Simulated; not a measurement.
Si₃N₄ in space group Fd-3m (No. 227; Si on 16c, Si on 8b, N on 32e) at seven volumes, PBE in a plane-wave PAW code, atoms relaxed at each in a fixed cubic cell. One row is withheld.

```
V (Å³/atom)  P (GPa)  gap on the k-mesh (eV)
-----------  -------  ----------------------
7.677          33.66                    3.72
7.931          20.66                    3.59
8.184           9.53                    3.46
8.437           0.00                    3.34
8.690          -8.15                    3.23
8.943         -15.12                    3.12
9.196              ?                       ?
```

### Question
Fit the shown pressures and predict the withheld one.

### Answer
P = (3/2)B₀(x^(7/2) − x^(5/2))[1 + (3/4)(B′ − 4)(x − 1)] with x = (V₀/V)^(2/3). Least squares on the six rows gives V₀ = 8.438 Å³/atom, B₀ = 293 GPa, B′ = 4.13. At V = 9.196, x = 0.9443 and P = -21.11 GPa. The run itself gave -21.05 GPa.

### Question
Do the same for the gap.

### Answer
A parabola in y = ln(V/V₀) gives E_g = 3.34 + (-3.9)y + (1)y² eV; at y = 0.0860 the fit, before its coefficients are rounded, gives 3.02 eV. The run gave 3.01 eV.

Symmetry was held in the PBE relaxation.

Potentials: the earlier of the program's two PAW sets.
